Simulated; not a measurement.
### Question
Ga in space group Cmcm (No. 63; Ga on 4c) is relaxed with the unnamed program at the PBE+D3(BJ) level (PAW). What lattice parameters of the conventional cell result?

### Answer
a = 2.741 Å, b = 8.042 Å, c = 3.296 Å.

### Question
Give the free coordinates with the occupied sites.

### Answer
In one choice of origin and axes:

| atom | site | symmetry | x | y | z |
|---|---|---|---|---|---|
| Ga | 4c | m2m | 0.0000 | 0.1334 | 0.7500 |

The workflow started from an entry of the Crystallography Open Database (COD, 248 K), which files this formula under 4 space groups. It is not the phase usual at ambient conditions (space group No. 64). The cell keeps a stress of up to 0.3 GPa. The PBE+D3(BJ) relaxation kept the symmetry of its start; whether a distortion lowers the energy is not shown. The pairwise dispersion correction was not fitted to metals. Axis ratios of metals converge slowly with the k-mesh, so a and c are less sure than the volume.

Potentials: the later of the program's two PAW sets.
